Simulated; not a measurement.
AlN (rock salt, Fm-3m) at seven volumes, r²SCAN (plane waves, PAW), scaled uniformly. One row is withheld.

```json
[
 {"V (Å³/atom)": "7.488", "P (GPa)": "31.29", "gap on the k-mesh (eV)": "5.84"},
 {"V (Å³/atom)": "7.735", "P (GPa)": "19.28", "gap on the k-mesh (eV)": "5.90"},
 {"V (Å³/atom)": "7.982", "P (GPa)": "8.93", "gap on the k-mesh (eV)": "5.84"},
 {"V (Å³/atom)": "8.228", "P (GPa)": "0.00", "gap on the k-mesh (eV)": "5.52"},
 {"V (Å³/atom)": "8.475", "P (GPa)": "-7.70", "gap on the k-mesh (eV)": "5.23"},
 {"V (Å³/atom)": "8.722", "P (GPa)": "-14.34", "gap on the k-mesh (eV)": "4.94"},
 {"V (Å³/atom)": "8.969", "P (GPa)": "?", "gap on the k-mesh (eV)": "?"}
]
```

### Question
Fit the shown pressures and predict the withheld one.

### Answer
P = (3/2)B₀(x^(7/2) − x^(5/2))[1 + (3/4)(B′ − 4)(x − 1)] with x = (V₀/V)^(2/3). Least squares on the six rows gives V₀ = 8.229 Å³/atom, B₀ = 276 GPa, B′ = 3.90. At V = 8.969, x = 0.9442 and P = -20.09 GPa. The run itself gave -20.07 GPa.

### Question
Do the same for the gap.

### Answer
A parabola in y = ln(V/V₀) gives E_g = 5.57 + (-8.3)y + (-55)y² eV; at y = 0.0861 that is 4.45 eV. The run gave 4.68 eV, so one smooth curve does not hold; the edges may move to other bands or points.

This is a known high-pressure phase of the composition, computed here without temperature. The cell was relaxed to zero pressure with r²SCAN under the symmetry of its start, then scaled to the other volumes; its stability against distortions is not shown here.

Potentials: the later of the program's two PAW sets.
